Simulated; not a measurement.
## Data sheet: Yb₃SnO (DFT)

Yb3SnO:
Space group Pm-3m (No. 221); a = b = c = 4.759 Å, α = β = γ = 90.00°

```tsv
atom	site	symmetry	x	y	z
Sn	1a	m-3m	0.0000	0.0000	0.0000
O	1b	m-3m	0.5000	0.5000	0.5000
Yb	3c	4/mm.m	0.0000	0.5000	0.5000
```

Space group Pm-3m (No. 221), anti-perovskite; conventional cell a = 4.7589 Å, b = 4.7589 Å, c = 4.7589 Å, α = 90.00°, β = 90.00°, γ = 90.00°.

Method: plane-wave PAW r²SCAN. The cell and atoms are relaxed at this level. Other levels are named where they apply.

Cell and energy:

```
Quantity                                                      Result
-----------------------------------------------------  -------------
Volume per atom                                             21.56 Å³
Density                                                  10.07 g/cm³
Formation energy from the elements (no fitted shifts)  -1.77 eV/atom
```

Electronic structure:

```
Property                                                                    Result
------------------------------------  --------------------------------------------
Electronic character                                             metallic (no gap)
Density of states at the Fermi level  0.14 states/eV per atom (mean over ±0.08 eV)
```

Magnetism:

```
Property                                           Value
--------------  ----------------------------------------
Magnetic order  non-magnetic (starting moments vanished)
```

Mechanics:

```
Property                              Result
----------------------------------  --------
Bulk modulus (Birch–Murnaghan fit)  69.4 GPa
Pressure derivative B′                   4.4
```

Charges:

```
Item                                  Result
-------------  -----------------------------
Bader charges  Sn -2.24, O -1.51, Yb +1.25 e
```

The workflow started from an entry of the Crystallography Open Database (COD). Whether it is the stable phase at ambient conditions was not checked. The cell was relaxed with r²SCAN under the symmetry of its start; whether a distortion lowers the energy is not shown. The workflow began spin-polarised and lost its moments. The 4f shell is in the valence. No Hubbard U is applied. The compound may be a true metal, but semilocal functionals without U, or a wrong spin order, can also close a gap. The references are the lowest solids computed at this level, not always the standard phases (solids in place of the gases). Spin–orbit coupling is left out wherever it is not named.

Potentials: the later of the program's two PAW sets.
